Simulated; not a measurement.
SrHfN2 in space group R-3m (No. 166; Sr on 3a, Hf on 3b, N on 6c) at seven volumes, HSE06 (plane waves, PAW), shape and atoms relaxed at each. One row is withheld.

```tsv
V (Å³/atom)	P (GPa)
12.948	?
13.374	11.89
13.801	5.48
14.228	0.00
14.655	-4.68
15.082	-8.68
15.509	-12.09
```

### Question
Fit the shown pressures and predict the withheld one.

### Answer
P = (3/2)B₀(x^(7/2) − x^(5/2))[1 + (3/4)(B′ − 4)(x − 1)] with x = (V₀/V)^(2/3). Least squares on the six rows gives V₀ = 14.228 Å³/atom, B₀ = 168 GPa, B′ = 4.25. At V = 12.948, x = 1.0649 and P = 19.36 GPa. The run itself gave 19.40 GPa.

The workflow started from a Materials Project entry (that database holds measured and hypothetical structures alike); the Crystallography Open Database copy checked does not list it. Whether it is the stable phase at ambient conditions was not checked. The HSE06 relaxation kept the symmetry of its start; whether a distortion lowers the energy is not shown. The run is not spin-polarised. Spin–orbit coupling is left out wherever it is not named.

Potentials: the later of the program's two PAW sets.
